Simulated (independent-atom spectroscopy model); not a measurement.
Model calculation of the angle-resolved photoelectron peak ratio of a uniform film on a substrate, with effective attenuation lengths from TPP-2M inelastic mean free paths (nominal band gaps) corrected for elastic scattering by the single-scattering albedo, Dirac-Hartree-Slater cross sections, magic-angle geometry in the dipole approximation. Angles are from the surface normal. Film TiN (5.14 g/cm³) on SiO₂ (2.2 g/cm³), photon energy 1486.7 eV, peaks Ti 2p3/2 (film) and O 1s (substrate).

Attenuation lengths: 1.66 nm for the film peak in the film, 1.55 nm for the substrate peak in the film and 2.59 nm in the substrate.

**Question.** The model is R = R∞·[1 − exp(−d/(L_f cos θ))]/exp(−d/(L_s cos θ)), with L_f and L_s the lengths of the film and substrate peaks in the film, and R∞ = 1.265 the ratio of the two bulk signals. How thick is the film?

| emission angle (°) | film/substrate ratio |
| --- | --- |
| 0 | 0.522 |
| 10 | 0.531 |
| 20 | 0.562 |
| 30 | 0.622 |
| 40 | 0.725 |
| 45 | 0.803 |
| 50 | 0.910 |
| 55 | 1.06 |

**Answer.** d = 0.56 nm. At normal emission 1 − exp(−d/L_f) = 0.287 and exp(−d/L_s) = 0.696, which gives R ≈ 0.522.
